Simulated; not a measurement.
How far is this WCl₆ from the hull?

Theory: DFT PBE, scalar-relativistic, plane waves, PAW. All cells share a 420 eV cutoff and Γ-centred k meshes spaced at most about 0.3 Å⁻¹ (about 0.25 or finer for metals, 2π included). No spin polarisation.

Energies over the elements count from the elements' standard structures at the same level (Cl₂ as a molecule), with no fitted energy shifts.

Temperature and zero-point effects are left out. Weakly bound directions are ill-defined at this level, which has no dispersion term (P6/mmm, R-3), and this can change margins and order among such cells. These runs have no spin–orbit coupling, which can matter for W.

The competitors are the elements and 4 reference phases of this chemical system (from databases or known types: WCl2, WCl4, WCl5, WCl6), relaxed at the same level; other known phases may be missing.

The candidate was reached from: random cell.

```
CELL_PARAMETERS angstrom
8.98050 0.00000 0.00000
-4.49025 7.77734 0.00000
0.00000 0.00000 3.32678
ATOMIC_POSITIONS crystal
W 0.00000 0.00000 0.00000
Cl 0.71964 0.71964 0.00000
Cl 0.28036 0.00000 0.00000
Cl 0.00000 0.28036 0.00000
Cl 0.28036 0.28036 0.00000
Cl 0.00000 0.71964 0.00000
Cl 0.71964 0.00000 0.00000
```

Question: Is it stable, and against what?

Answer: Not the lowest form: another structure of the same formula lies lower. Its formation energy is 0.137 eV/atom. The lowest competing phase at this composition is this:

| phase | space group | source | share of atoms | ΔE_f (eV/atom) |
| --- | --- | --- | --- | --- |
| WCl6 | R-3 (No. 148) | COD | 1.0000 | -0.925 |

The candidate lies 1.06 eV/atom above this phase. The candidate matches no cell in the subsets of the Crystallography Open Database and the Materials Project at hand. A phase this far over the hull is unlikely to be made.
